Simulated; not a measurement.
## Computed properties of CoMo

CoMo:
Space group Fm-3m (No. 225); a = 4.8582 Å, b = 4.8582 Å, c = 4.8582 Å, α = 90.00°, β = 90.00°, γ = 90.00°

```
atom  site  symmetry       x       y       z
----  ----  --------  ------  ------  ------
Co      4a      m-3m  0.0000  0.0000  0.0000
Mo      4b      m-3m  0.5000  0.5000  0.5000
```
(The calculation used a cell of 2 atoms; values per cell refer to that cell.)

Space group Fm-3m (No. 225), rock salt; conventional cell a = b = c = 4.8582 Å, α = β = γ = 90.00°.

Method: PBE in a plane-wave PAW code. Structure relaxed to zero pressure with the same functional. Other levels are named where they apply.

**Cell and energy**

Volume per atom: 14.33 Å³
Density: 8.97 g/cm³
Formation energy from the elements (no fitted shifts): 0.78 eV/atom

**Electronic structure**

* **Electronic character**: metallic (no gap)
* **Density of states at the Fermi level**: 1.8 states/eV per atom (mean over ±0.08 eV)
* **Gap with spin–orbit coupling**: none (metallic)

**Magnetism**

- Magnetic order: non-magnetic (starting moments vanished)

**Mechanics**

- Bulk modulus (Birch–Murnaghan fit) = 210 GPa
- Pressure derivative B′ = 4.4

The start of the workflow was typed in or built on a structure type; neither database checked (COD, Materials Project) lists it. Its standing as an ambient phase is unchecked. The cell was relaxed with PBE under the symmetry of its start; whether a distortion lowers the energy is not shown. The workflow began spin-polarised and lost its moments. Its formation energy is positive at this level, so the cell may be metastable or incomplete. The references are the lowest solids computed at this level, not always the standard phases. Scalar-relativistic: spin–orbit coupling is off unless named, which matters more the heavier the elements.

Potentials: the earlier of the program's two PAW sets.
